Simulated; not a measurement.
Te₂W:
```cif
data_Te4W2
_chemical_formula_sum 'Te4 W2'
_space_group_name_H-M_alt 'P63/mmc'
_space_group_IT_number 194
_space_group_name_Hall '-P 6c 2c'
_cell_length_a 3.54375
_cell_length_b 3.54375
_cell_length_c 14.29120
_cell_angle_alpha 90.000
_cell_angle_beta 90.000
_cell_angle_gamma 120.000
loop_
_atom_site_label
_atom_site_type_symbol
_atom_site_symmetry_multiplicity
_atom_site_Wyckoff_symbol
_atom_site_fract_x
_atom_site_fract_y
_atom_site_fract_z
_atom_site_occupancy
Te1 Te 4 f 0.33333 0.66667 0.12425 1
W1 W 2 d 0.66667 0.33333 0.25000 1
```

Relaxed with r²SCAN+D4. The unnamed program at the r²SCAN+D4 level (PAW) gives a gap of 1.00 eV.

Problem. What gap does HSE06 give on the same cell (PAW)?

Solution. 1.27 eV, 0.26 eV more. The hybrid was solved on a coarser mesh and at special points; the gap given is the minimum over both.

| k | v1 r²SCAN+D4 | c1 r²SCAN+D4 | v1 HSE06 | c1 HSE06 |
|---|---|---|---|---|
| Γ | -0.04 | 3.06 | (withheld) | (withheld) |
| A | -0.20 | 3.08 | -0.24 | 3.51 |
| K | 0.00 | 1.07 | (withheld) | (withheld) |
| H | -0.13 | 1.07 | (withheld) | (withheld) |
| M | -0.68 | 1.73 | -0.74 | 2.11 |
| L | -0.79 | 1.74 | (withheld) | (withheld) |

Problem. Top valence (v1) and lowest conduction level (c1) in eV from each method's valence maximum (which need not be a listed point): supply the withheld HSE06 values.

Solution. 
- L, v1 HSE06: -0.85
- L, c1 HSE06: 2.13
- Γ, v1 HSE06: -0.06
- Γ, c1 HSE06: 3.48
- H, v1 HSE06: -0.14
- H, c1 HSE06: 1.34
- K, v1 HSE06: 0.00
- K, c1 HSE06: 1.34

Cost on shared cores: the r²SCAN+D4 run (SCF on a 9×9×2 mesh, then bands and DOS) roughly 120 core-seconds, the HSE06 run (SCF on 5×5×2, then a few points) roughly 5 core-minutes; the tasks are unlike.

Space group P6_3/mmc. The first step of the workflow began from a Materials Project structure, measured or hypothetical; the Crystallography Open Database copy checked does not list it. COD files the formula under space group No. 31. Whether it is the stable phase at ambient conditions was not checked. Symmetry was held in the r²SCAN+D4 relaxation; its stability against distortions is not shown here. No spin polarisation was allowed. Scalar-relativistic: spin–orbit coupling is off unless named, which matters more the heavier the elements.

Potentials: the later of the program's two PAW sets.
